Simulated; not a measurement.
LaHg2, vacancy hop by nudged elastic band

The input file (plane waves):

```yaml
crystal:
  lattice:
    - [9.90547716, 1.83e-06, 0.0]
    - [-4.952736, 8.57839635, 0.0]
    - [0.0, 0.0, 7.28931]
  atoms:
    - { symbol: Hg, position: [0.16436754, 0.33389511, 0.22454517] }
    - { symbol: Hg, position: [0.33358561, 0.16548934, 0.28018817] }
    - { symbol: La, position: [-0.0016817, -0.00316845, 0.0008118] }
    - { symbol: Hg, position: [0.16931269, 0.33772583, 0.72449218] }
    - { symbol: Hg, position: [0.33466822, 0.16635573, 0.77027854] }
    - { symbol: La, position: [-0.00260053, 0.00029274, 0.50187211] }
    - { symbol: Hg, position: [0.16873078, 0.83515656, 0.22701281] }
    - { symbol: Hg, position: [0.33604807, 0.66428855, 0.27532115] }
    - { symbol: La, position: [-0.00094056, 0.50015193, -0.00281141] }
    - { symbol: Hg, position: [0.16719397, 0.83381903, 0.72377791] }
    - { symbol: Hg, position: [0.33515932, 0.67048035, 0.77226507] }
    - { symbol: La, position: [0.0008559, 0.49502839, 0.4923211] }
    - { symbol: Hg, position: [0.67112331, 0.33621693, 0.22433199] }
    - { symbol: Hg, position: [0.83151703, 0.1658164, 0.27523472] }
    - { symbol: La, position: [0.50161399, -0.0018278, -0.00189318] }
    - { symbol: Hg, position: [0.66710516, 0.3286462, 0.7202345] }
    - { symbol: Hg, position: [0.83774008, 0.17032845, 0.77424548] }
    - { symbol: La, position: [0.49964898, 0.00191829, 0.49926285] }
    - { symbol: Hg, position: [0.83240746, 0.6647888, 0.27978047] }
    - { symbol: La, position: [0.50237614, 0.49715772, -0.00577978] }
    - { symbol: Hg, position: [0.66679011, 0.83484224, 0.72118434] }
    - { symbol: Hg, position: [0.83339951, 0.66550252, 0.77505156] }
    - { symbol: La, position: [0.49709415, 0.49965341, 0.49938861] }
kpoints:
  mp_grid: { grid: [2, 2, 2] }
magnetization:
  spin_polarized: false
scf:
  occupations: { method: fermi_dirac, width: 0.05 }
hamiltonian:
  pseudopotentials: { kind: paw }
  xc: pbe
basis:
  ecutwfc: 420
neb:
  images: 5
  relax_end_points: true
  climbing: true
  f_tol: 0.1
  max_iterations: 40
  order_check: false
  final_atoms:
    - { symbol: Hg, position: [0.16436754, 0.33389511, 0.22454517] }
    - { symbol: Hg, position: [0.33358561, 0.16548934, 0.28018817] }
    - { symbol: La, position: [-0.0016817, -0.00316845, 0.0008118] }
    - { symbol: Hg, position: [0.16931269, 0.33772583, 0.72449218] }
    - { symbol: Hg, position: [0.33466822, 0.16635573, 0.77027854] }
    - { symbol: La, position: [-0.00260053, 0.00029274, 0.50187211] }
    - { symbol: Hg, position: [0.16873078, 0.83515656, 0.22701281] }
    - { symbol: Hg, position: [0.33604807, 0.66428855, 0.27532115] }
    - { symbol: La, position: [-0.00094056, 0.50015193, -0.00281141] }
    - { symbol: Hg, position: [0.16719397, 0.83381903, 0.72377791] }
    - { symbol: Hg, position: [0.33515932, 0.67048035, 0.77226507] }
    - { symbol: La, position: [0.0008559, 0.49502839, 0.4923211] }
    - { symbol: Hg, position: [0.67112331, 0.33621693, 0.22433199] }
    - { symbol: Hg, position: [0.67200233, -0.16564796, 0.23111171] }
    - { symbol: La, position: [0.50161399, -0.0018278, -0.00189318] }
    - { symbol: Hg, position: [0.66710516, 0.3286462, 0.7202345] }
    - { symbol: Hg, position: [0.83774008, 0.17032845, 0.77424548] }
    - { symbol: La, position: [0.49964898, 0.00191829, 0.49926285] }
    - { symbol: Hg, position: [0.83240746, 0.6647888, 0.27978047] }
    - { symbol: La, position: [0.50237614, 0.49715772, -0.00577978] }
    - { symbol: Hg, position: [0.66679011, 0.83484224, 0.72118434] }
    - { symbol: Hg, position: [0.83339951, 0.66550252, 0.77505156] }
    - { symbol: La, position: [0.49709415, 0.49965341, 0.49938861] }
```

Launch command:

```bash
dft run input.yaml --threads 4 --pin off --max-ram 8192MiB --backend cpu --events-out ev --progress --plain --runs-dir out
```

Origin of the cell: a database entry, scaled a little.

The cell is 2×2×2 cells of LaHg2 with one Hg taken out; atom 14 (Hg) hops into the empty site, 2.86 Å away before the end points are relaxed. All atoms were shaken by about 0.02 Å first.

Output (shortened):

```
Warning: neb: disabling space-group detection — the band's intermediate images generally break the endpoint symmetry, so no spatial operation reduces the k-mesh or symmetrises the density, ex […]
Pseudopotentials: kind: paw
Pseudopotential: Hg, paw, valence charge 20, recommended cutoff 420 eV (normal), Hg.paw
Pseudopotential: La, paw, valence charge 11, recommended cutoff 420 eV (normal), La.paw
Functional definition: PBE
  exchange = pbe_x(kappa = kappa, mu = beta*pi^2/3)
  correlation = pbe_c(beta = beta)
parallel-image band execution: 2 concurrent image workers
NEB image 0
Crystal: 23 atoms, lattice volume = 619.395 Å³
Basis set: ecut = 420 eV, 12133 PW (Γ), exchange–correlation on 144×144×100 points (8 copies of the dense FFT grid, shifted against one another)
Bands: 233, of which v1, the nominal top of the filled ones, is band 194 counted from 1 (193 counted from 0)
[… 6 lines left out …]
Initial density: superposition of atomic densities (neutral atoms: chi_scale 0, normalization atom), corrected by the library's trained network
Functional: x = pbe(κ = 0.804, μ = 0.219515), c = pbe(β = 0.066725)
SCF iter   1: F=—  HF=-257212.969617 eV  Δρ=2.03e-3  dr2=3.37e-2
SCF iter   2: F=—  HF=-257212.975792 eV  Δρ=1.11e-3  dr2=1.14e-2  defer=2
SCF iter   3: F=—  HF=-257212.973659 eV  Δρ=4.44e-4  dr2=2.34e-3  defer=2
[… 2 lines left out …]
SCF iter   6: F=—  HF=-257212.972404 eV  Δρ=1.30e-5  dr2=1.52e-6  defer=2
SCF iter   7: F=—  HF=-257212.972404 eV  Δρ=5.14e-6  dr2=2.56e-7  defer=2
SCF iter   8: F=-257212.972404 eV  HF=-257212.972404 eV  Δρ=1.63e-6  dr2=2.41e-8
NEB iter   1: max|band force component| = 5.727e-1 eV/Å  barrier→ = 0.6039 eV  barrier← = 0.6040 eV  Δτ_max = 0.1999 Å  (67 SCF iters)
NEB iter   2: max|band force component| = 3.841e-1 eV/Å  barrier→ = 0.4536 eV  barrier← = 0.4537 eV  CI = image 3  Δτ_max = 0.0660 Å  (50 SCF iters)
NEB iter   3: max|band force component| = 8.524e-2 eV/Å  barrier→ = 0.3752 eV  barrier← = 0.3754 eV  CI = image 3  Δτ_max = 0.0240 Å  (43 SCF iters)
NEB iter   4: max|band force component| = 7.687e-2 eV/Å  barrier→ = 0.3697 eV  barrier← = 0.3699 eV  CI = image 3  Δτ_max = 0.0631 Å  (7 SCF iters)
NEB iter   5: max|band force component| = 1.511e-1 eV/Å  barrier→ = 0.3660 eV  barrier← = 0.3661 eV  CI = image 3  Δτ_max = 0.0466 Å  (8 SCF iters)
NEB iter   6: max|band force component| = 7.471e-2 eV/Å  barrier→ = 0.3646 eV  barrier← = 0.3648 eV  CI = image 3  Δτ_max = 0.0000 Å  (34 SCF iters)
--- NEB band (7 images, 6 band iterations, 209 SCF iterations, 78 more in tests of the images' electronic states and relaxations of end points) ---
  forward barrier  = 0.364614 eV
  backward barrier = 0.364756 eV
  lagrangian_above_aufbau_ev (what the smearing adds, to first order; not taken off the barriers): saddle image -0.069647 eV, end points -0.074628 and -0.073962 eV
  climbing image's point = of an order that was not read
  energies are F+E_penalty+E_count in eV, relative to image 0
  image     s (Å)  Δ vs image 0  max|band force component| (eV/Å)
      0    0.0000      0.000000                                 —
      1    0.4228      0.098350                          3.688e-2
      2    0.8458      0.283545                          7.471e-2
  *   3    1.2690      0.364614                          1.030e-2
      4    1.6935      0.283203                          7.419e-2
      5    2.1178      0.097604                          3.972e-2
      6    2.5419     -0.000142                                 —
```

The converged band:

```
image  path over all atoms (Å)  ΔF (eV)  Hg x      y  z (Å)
    0                     0.00    0.000  7.44   1.19   1.82
    1                     0.42    0.098  7.44   0.83   1.82
    2                     0.85    0.284  7.44   0.42   1.82
    3                     1.27    0.365  7.44   0.00   1.82
    4                     1.69    0.283  7.44  -0.42   1.81
    5                     2.12    0.098  7.44  -0.83   1.81
    6                     2.54    0.000  7.44  -1.20   1.81
```

Highest image (3), forces in eV/Å:

```xyz
23
Lattice="9.905 0.000 0.000 -4.953 8.578 0.000 0.000 0.000 7.289" Properties=species:S:1:pos:R:3:forces:R:3 pbc="T T T" image=3
Hg   -0.201    2.763    1.823    0.010    0.008    0.004
Hg    2.484    1.477    1.820    0.000   -0.003   -0.004
La    0.136   -0.001   -0.071    0.002    0.000    0.004
Hg   -0.037    2.866    5.373    0.001    0.006   -0.005
Hg    2.484    1.478    5.498    0.000    0.003    0.010
La    0.136   -0.001    3.702    0.002    0.000   -0.004
Hg   -2.469    7.099    1.811    0.000    0.003    0.004
Hg    0.216    5.813    1.807   -0.010   -0.008   -0.003
La   -2.469    4.315    0.000    0.000   -0.002   -0.005
Hg   -2.469    7.098    5.424    0.000   -0.003   -0.010
Hg    0.052    5.710    5.549   -0.001   -0.006    0.005
La   -2.469    4.312    3.631    0.000   -0.001    0.003
Hg    5.169    2.763    1.824   -0.010    0.008    0.003
Hg    7.437   -0.001    1.816    0.000    0.000    0.000
La    4.832   -0.001   -0.071   -0.002    0.000    0.004
Hg    5.004    2.866    5.373   -0.001    0.006   -0.005
Hg    7.437    1.398    5.708    0.000   -0.002    0.007
La    4.831   -0.001    3.702   -0.002    0.000   -0.004
Hg    4.752    5.813    1.808    0.010   -0.008   -0.003
La    2.484    4.265    0.001    0.000    0.001   -0.003
Hg    2.484    7.178    5.212    0.000    0.002   -0.007
Hg    4.916    5.710    5.549    0.001   -0.006    0.005
La    2.484    4.261    3.631    0.000    0.002    0.005
```

Barrier of this path: 0.36 eV forwards, 0.36 eV backwards, after 6 band iterations.

Caveats: no spin-orbit coupling, though heavy elements are present; the k mesh is coarse if the cell is a metal; a small cell with a neutral vacancy and no spin, whose shape can make like sites unlike; the cell is held at a rescaled volume, and strain moves barriers; the hop was drawn among near neighbours and need not be the easiest path; few images and a loose tolerance, and neither the top nor the ends were tested for their order.

Time: 19 min on 4 threads of Arm Neoverse V1, on a shared host, peak memory 5.4 GiB, from the program's own first density.
